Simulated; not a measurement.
PdF$_{3}$:
```
PdF3
1.0
    2.51601     1.45262     4.70361
   -2.51601     1.45262     4.70361
    0.00000    -2.90524     4.70361
Pd F
2 6
Cartesian
  0.00000   0.00000   0.00000
  0.00000   0.00000   7.05541
  0.88252  -1.37667   8.23132
 -0.88252   1.37667   5.87951
  0.75097   1.45262   8.23132
 -0.75097  -1.45262   5.87951
 -1.63349  -0.07595   8.23132
  1.63349   0.07595   5.87951
```
The run started spin-polarised and ended ferromagnetic.

Relaxed with r²SCAN.

Problem. Which orbitals make up the states near the Fermi level in plane-wave PAW r²SCAN?

Solution. Within 0.5 eV of the Fermi level: Pd 4d 57 %, F 2p 38 %. Projections are on Löwdin-orthogonalised atomic valence shells; empty p or d shells of many metals are not among them.

Problem. Tabulate the density of states.

Solution. States/eV per cell of 8 atoms, in 0.25 eV bins, energy from the Fermi level.

```tsv
E (eV)	total	F 2p	Pd 4d	F 2s
-7.85	3.23	1.79	1.41	0.01
-7.60	2.70	1.59	1.06	0.01
-7.35	5.53	3.58	1.86	0.02
-7.10	5.43	3.72	1.59	0.03
-6.85	4.52	3.36	1.04	0.03
-6.60	6.27	4.55	1.56	0.05
-6.35	5.10	3.74	1.26	0.04
-6.10	9.08	6.57	2.36	0.05
-5.85	9.18	6.71	2.33	0.05
-5.60	9.24	6.99	2.11	0.04
-5.35	9.12	7.09	1.91	0.03
-5.10	7.60	5.44	2.08	0.03
-4.85	6.77	4.57	2.15	0.02
-4.60	5.82	4.09	1.69	0.02
-4.35	5.83	4.78	1.00	0.02
-4.10	7.62	6.70	0.85	0.03
-3.85	12.84	11.74	0.99	0.04
-3.60	19.25	18.18	0.95	0.04
-3.35	8.85	8.53	0.26	0.01
-3.10	0.31	0.07	0.24	0.00
-2.85	1.11	0.33	0.77	0.00
-2.60	3.01	0.85	2.11	0.01
-2.35	7.26	2.22	4.90	0.03
-2.10	9.43	3.03	6.20	0.05
-1.85	9.51	3.39	5.90	0.04
-1.60	10.42	4.21	5.98	0.02
-1.35	5.83	2.32	3.38	0.01
-1.10	1.11	0.44	0.64	0.00
-0.85	2.97	1.17	1.65	0.08
-0.60	2.22	0.87	1.23	0.07
-0.35	1.67	0.66	0.92	0.05
-0.10	1.18	0.48	0.65	0.03
0.15	1.38	0.57	0.75	0.03
0.40	2.86	1.01	1.71	0.08
0.65	4.15	1.36	2.58	0.13
0.90	3.76	1.32	2.28	0.10
1.15	2.90	1.11	1.69	0.06
1.40	2.58	0.98	1.51	0.04
1.65	1.81	0.63	1.12	0.04
1.90	1.57	0.58	0.95	0.02
2.15	1.50	0.58	0.89	0.01
2.40	1.44	0.58	0.84	0.00
2.65	0.01	0.00	0.00	0.00
2.90	0.00	0.00	0.00	0.00
3.15	0.00	0.00	0.00	0.00
3.40	0.00	0.00	0.00	0.00
3.65	0.00	0.00	0.00	0.00
3.90	0.00	0.00	0.00	0.00
4.15	0.00	0.00	0.00	0.00
4.40	0.00	0.00	0.00	0.00
4.65	0.00	0.00	0.00	0.00
4.90	0.00	0.00	0.00	0.00
```

Space group R-3c. The workflow started from a Materials Project entry (that database holds measured and hypothetical structures alike); the Crystallography Open Database files this formula in space group No. 167, but the cells were not matched. Its standing as an ambient phase is unchecked. The cell was relaxed with r²SCAN under the symmetry of its start; whether a distortion lowers the energy is not shown. This symmetry keeps the two Pd sites equivalent, and the metallic density of states belongs to that cell; real PdF$_{3}$ is mixed-valent, Pd(II)Pd(IV)F$_{6}$, with two distinct Pd sites. Spin order of the final state: ferromagnetic, chosen from 5 collinear starts compared on coarse meshes (ties went to the first, and starts can fall back to one state), not a proven ground state. Other orbital occupations within this spin state were not tried. No Hubbard U is applied. Scalar-relativistic: spin–orbit coupling is off unless named, which matters more the heavier the elements.

Potentials: the later of the program's two PAW sets.
